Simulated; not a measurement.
Ba₂NaReO₆ in space group Fm-3m (No. 225; Na on 4a, Ba on 8c, Re on 4b, O on 24e) at seven volumes, PBEsol in a plane-wave PAW code, atoms relaxed at each with the cubic cell held fixed. One row is withheld.

| V (Å³/atom) | P (GPa) | gap on the k-mesh (eV) |
|---|---|---|
| 12.758 | 11.23 | 2.08 |
| 13.179 | 6.76 | 2.06 |
| 13.599 | 3.06 | 2.04 |
| 14.020 | 0.00 | 2.02 |
| 14.440 | -2.54 | 2.01 |
| 14.861 | -4.64 | 1.99 |
| 15.281 | ? | ? |

**Question.** Fit the shown pressures and predict the withheld one.

**Answer.** P = (3/2)B₀(x^(7/2) − x^(5/2))[1 + (3/4)(B′ − 4)(x − 1)] with x = (V₀/V)^(2/3). Least squares on the six rows gives V₀ = 14.019 Å³/atom, B₀ = 92.8 GPa, B′ = 5.28. At V = 15.281, x = 0.9442 and P = -6.37 GPa. The run itself gave -6.38 GPa.

**Question.** Do the same for the gap.

**Answer.** A parabola in y = ln(V/V₀) is nearly a straight line here, with E_g = 2.02 eV at y = 0 and a slope of roughly -0.6 eV; with unrounded coefficients it gives 1.98 eV at y = 0.0862. The run gave 1.98 eV.

The workflow started from a Materials Project entry (that database holds measured and hypothetical structures alike); the Crystallography Open Database files this formula in space group No. 225, but the cells were not matched. Its standing as an ambient phase is unchecked. Symmetry was held in the PBEsol relaxation; its stability against distortions is not shown here. No spin polarisation was allowed. Scalar-relativistic: spin–orbit coupling is off unless named, which matters more the heavier the elements.

Potentials: the later of the program's two PAW sets.
